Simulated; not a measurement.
## ZrBeB (P-6m2), symmetry broken, then relaxed

Method: DFT PBE, scalar-relativistic, plane waves, PAW. The runs took a 420 eV cutoff, a Γ-centred 12×12×10 mesh and Gaussian smearing (0.15 eV). No spin polarisation. Energies are free energies at this smearing, counted from the undisturbed cell; pressure is positive in compression.

Reference structure (relaxed at this level; it needn't be the usual structure):

```yaml
crystal:
  lattice:
    - [3.41110, 0.00000, 0.00000]
    - [-1.70555, 2.95410, 0.00000]
    - [0.00000, 0.00000, 3.49094]
  atoms:
    - { symbol: Zr, position: [0.00000, 0.00000, 0.00000] }
    - { symbol: Be, position: [0.33333, 0.66667, 0.50000] }
    - { symbol: B, position: [0.66667, 0.33333, 0.50000] }
```

The atoms are displaced (Å, in the unstrained cell):

| atom | ux | uy | uz |
| --- | --- | --- | --- |
| Zr1 | -0.027 | 0.049 | 0.083 |
| Be2 | 0.055 | -0.099 | -0.165 |
| B3 | -0.027 | 0.049 | 0.083 |

Cell and atoms are then relaxed.

Task: Does the relaxation return to the undisturbed structure?

Result: Yes (up to a choice of domain or origin): same space group and volume, and an energy 0.0 meV/atom from it. The disturbance itself cost 144.4 meV/atom. The final space group reads P-6m2 (tolerance 0.05 Å) and the volume changes by -0.01 %.

Final structure:

```yaml
crystal:
  lattice:
    - [3.41056, -0.00004, 0.00000]
    - [-1.70532, 2.95363, -0.00002]
    - [0.00000, -0.00002, 3.49187]
  atoms:
    - { symbol: Zr, position: [0.00000, 0.00000, 0.00000] }
    - { symbol: Be, position: [0.33333, 0.66666, 0.50000] }
    - { symbol: B, position: [0.66666, 0.33333, 0.50000] }
```

The relaxation, step by step (energy from the first step; small jumps at an unchanged geometry come where the plane waves are selected anew for the new cell):

```csv
step,ΔE (meV/atom),largest force component (eV/Å),pressure (GPa)
1,0.0,2.189,3.01
2,-125.2,0.559,2.50
3,-143.8,0.003,0.27
4,-144.4,0.001,0.30
5,-144.4,0.000,0.02
6,-144.4,0.000,0.02
```

Cost: 3 runs of about 8.2 core-minutes in all, on Intel Xeon Processor @ 2.50GHz (Skylake/Cascade Lake) (shared hosts).